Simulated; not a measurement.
# LuRuGe

**What was measured.** A cell as deposited of orthorhombic LuRuGe (space group Pnma), temperature not stated, from the Crystallography Open Database (2000), has axes, shortest first, 4.259, 6.871, 7.305 Å and 17.81 Å³/atom.

Level of theory: DFT, r²SCAN, scalar-relativistic, no spin polarisation; plane waves to 500 eV with PAW datasets, Γ-centred 4×6×4 mesh, 0.05 eV Gaussian smearing. The datasets are the program's generated set soft_2.

```
CELL_PARAMETERS angstrom
6.88244 0.00000 0.00000
0.00000 4.32142 0.00000
0.00000 0.00000 7.17986
ATOMIC_POSITIONS crystal
Lu 0.49131 0.25000 0.30887
Lu 0.00869 0.75000 0.80887
Lu 0.99131 0.25000 0.19113
Lu 0.50869 0.75000 0.69113
Ge 0.79467 0.25000 0.60847
Ge 0.70533 0.75000 0.10847
Ge 0.29467 0.25000 0.89153
Ge 0.20533 0.75000 0.39153
Ru 0.15694 0.25000 0.56073
Ru 0.34306 0.75000 0.06073
Ru 0.65694 0.25000 0.93927
Ru 0.84306 0.75000 0.43927
```

The chain of runs began from a cell as deposited in COD, expanded in volume.

The cell above was scaled in volume, and shape and atoms were relaxed at each volume within its symmetry. Energies are counted from the cell above.

The cell is relaxed to zero pressure at this level.

```
V (Å³/atom)  ΔE (meV/atom)  P (GPa)
      17.08           13.5      6.4
      17.44            3.2      3.0
      17.80            0.0      0.0
      18.15              ?        ?
      18.51           11.8     -5.1
      19.04           34.0     -8.1
```

Fill in the withheld row.

ΔE (meV/atom): 3.1, P (GPa): -2.7.

What do the points give for the equilibrium volume, the bulk modulus and its pressure derivative (third-order Birch–Murnaghan)?

V0 = 17.79 Å³/atom, B0 = 142 GPa, B0′ = 4.8.

B0·V0 = 141.8 GPa × 17.79 Å³ = 15.74 eV/atom sets the scale: near the minimum ΔE ≈ ½ B0 V0 x², with x = V/V0 − 1, and a pressure of 1.4 GPa squeezes the volume by about 1 %. At the ends of the curve: x = −4.0 % predicts 12.5 meV/atom and the run gives 13.5; x = +7.0 % predicts 38.7 meV/atom and the run gives 34.0. Compression costs more and expansion less than the parabola says, since the crystal stiffens as it shrinks; B0′ measures that.

**Comparison.** The computed cell (4.321, 6.882, 7.180 Å, 17.80 Å³/atom) differs from the database's by −0.1 % in volume, about −0.0 % in length. The axes miss by +1.5 %, +0.2 %, −1.7 %, so errors cancel in the volume. 

These numbers lack spin–orbit coupling. The run is a metal.

Wall time of the runs with 12 atoms in the input, where recorded: r2SCAN single point, 91 s; r2SCAN fixed-volume relaxation (5 runs), 80 s to 2.1 min each. They ran on 4 threads of Intel Xeon Platinum 8581C (Emerald Rapids). Launch command: `dft run input.yaml --threads 4 --pin off --max-ram 8192MiB --backend cpu --events-out ev --progress --plain --runs-dir out`. This isn't a like-for-like benchmark. The hosts were shared, so the times are rough. The program was a development build.
